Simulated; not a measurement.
YCuO₂:
```
YCuO2
1.0
    1.76636     1.01981     5.66654
   -1.76636     1.01981     5.66654
    0.00000    -2.03962     5.66654
Y Cu O
1 1 2
Direct
  0.50000   0.50000   0.50000
  0.00000   0.00000   0.00000
  0.10638   0.10638   0.10638
  0.89362   0.89362   0.89362
```

DFT-r²SCAN with PAW potentials gives a gap of 2.92 eV without spin–orbit coupling, maximum on the H0–L line, 23 % of the way from H0, minimum at L.

### Question
What happens when spin–orbit coupling is switched on?

### Answer
The gap decreases by 0.03 eV, to 2.89 eV; maximum on the H0–L line, 25 % of the way from H0, minimum at L.

### Question
Give the electron effective mass with spin–orbit coupling.

### Answer
0.37, 1.0, 1.2 mₑ (principal values).

### Question
Give the hole effective mass with spin–orbit coupling.

### Answer
1.3, 5.4, 8.5 mₑ (principal values).

Space group R-3m. The workflow started from a Materials Project entry (that database holds measured and hypothetical structures alike); the Crystallography Open Database copy checked does not list it. Whether it is the stable phase at ambient conditions was not checked. Symmetry was held in the r²SCAN relaxation; whether a distortion lowers the energy is not shown. The run is not spin-polarised. No Hubbard U is applied.

Potentials: the later of the program's two PAW sets.
